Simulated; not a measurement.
A starting guess for Sn:

```yaml
crystal:
  lattice:
    - [-2.91590, 2.91590, 1.59095]
    - [2.91590, -2.91590, 1.59095]
    - [2.91590, 2.91590, -1.59095]
  atoms:
    - { symbol: Sn, position: [0.75000, 0.25000, 0.50000] }
    - { symbol: Sn, position: [0.00000, 0.00000, 0.00000] }
```

Problem. What pressure does plane-wave PAW LDA find here?

Solution. -1.9 GPa.

Problem. Cell and atoms are relaxed under the start's symmetry. What changes?

Solution. The volume shrinks by 3.4 % and the energy changes by -6 meV/atom; space group I4_1/amd. Structure at the end of this first relaxation, on a coarse k-mesh:
```yaml
crystal:
  lattice:
    - [-2.88870, 2.88870, 1.56667]
    - [2.88870, -2.88870, 1.56667]
    - [2.88870, 2.88870, -1.56667]
  atoms:
    - { symbol: Sn, position: [0.75000, 0.25000, 0.50000] }
    - { symbol: Sn, position: [0.00000, 0.00000, 0.00000] }
```

Symmetry was held in the LDA relaxation. Scalar-relativistic: spin–orbit coupling is off unless named, which matters more the heavier the elements.

Potentials: the later of the program's two PAW sets.
